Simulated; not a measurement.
PtW:
Space group Fm-3m (No. 225); a = b = c = 5.2016 Å, α = β = γ = 90.00°

| atom | site | symmetry | x | y | z |
|---|---|---|---|---|---|
| Pt | 4a | m-3m | 0.0000 | 0.0000 | 0.0000 |
| W | 4b | m-3m | 0.5000 | 0.5000 | 0.5000 |
(The calculation used a cell of 2 atoms; values per cell refer to that cell.)

Relaxed with PBEsol.

Q: Decompose the optical modes at the zone centre into irreducible representations, and say which are infrared and Raman allowed.

A: Point group m-3m: Γ_opt = T1u. Infrared: T1u. Raman: none.

Q: Assign frequencies (DFPT, PBEsol in a plane-wave PAW code).

A: T1u 97 cm⁻¹.

The start of the workflow was typed in or built on a structure type; neither database checked (COD, Materials Project) lists it. Whether it is the stable phase at ambient conditions was not checked. The PBEsol relaxation kept the symmetry of its start; of distortions, only those at the zone centre were tested. The run is not spin-polarised. Its formation energy is positive at this level, so the cell may be metastable or incomplete. As this level gives no gap, phonon frequencies hold no LO–TO term and depend on the k-mesh and smearing (Fermi–Dirac, 0.1 eV here). Spin–orbit coupling is left out wherever it is not named.

Potentials: the earlier of the program's two PAW sets. The files were generated under PBE; for other functionals the program regenerates the frozen cores, and for LDA and PBEsol the local potential too.
